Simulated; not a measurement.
Mo₂NO₂:
```xyz
5
Lattice="2.8126 0.0000 0.0000 -1.4063 2.4358 0.0000 0.0000 0.0000 37.0000" Properties=species:S:1:pos:R:3 pbc="T T F"
O      0.0000     1.6239    15.8213
Mo     1.4063     0.8119    17.0495
N      0.0000     0.0000    18.6506
Mo     0.0000     1.6239    19.9702
O      0.0000     0.0000    21.1787
```
The layer is periodic in x and y and isolated along z.

Relaxed with r²SCAN+D4. Special points in fractions of this cell's reciprocal vectors: Γ (0.000, 0.000, 0.000); M (0.500, 0.000, 0.000); K (0.333, 0.333, 0.000).

Question: List the band energies nearest the Fermi level at these points for the unnamed program at the r²SCAN+D4 level (PAW).

Answer: In eV from the Fermi level; about four levels below and three above (degenerate sets whole), none deeper than 8.9 eV; points with the same levels are listed once.

| k | below | above |
|---|---|---|
| Γ | -1.19 -0.32 -0.32 -0.19 | 1.01 1.01 1.89 1.89 |
| M | -4.15 -3.65 -2.28 -1.55 | 1.86 2.02 2.50 |
| K | -4.58 -4.40 -2.08 -0.11 | 0.11 0.72 1.43 |

Space group P3m1 (M2XT2 MXene (mixed sites)-type). The layer was typed in or built on a layer type; whether it exists free-standing was not checked. The cell was relaxed with r²SCAN+D4 under the symmetry of its start; whether a distortion lowers the energy is not shown. The workflow began spin-polarised and lost its moments. No Hubbard U is applied. Scalar-relativistic: spin–orbit coupling is off unless named, which matters more the heavier the elements.

Potentials: the later of the program's two PAW sets.
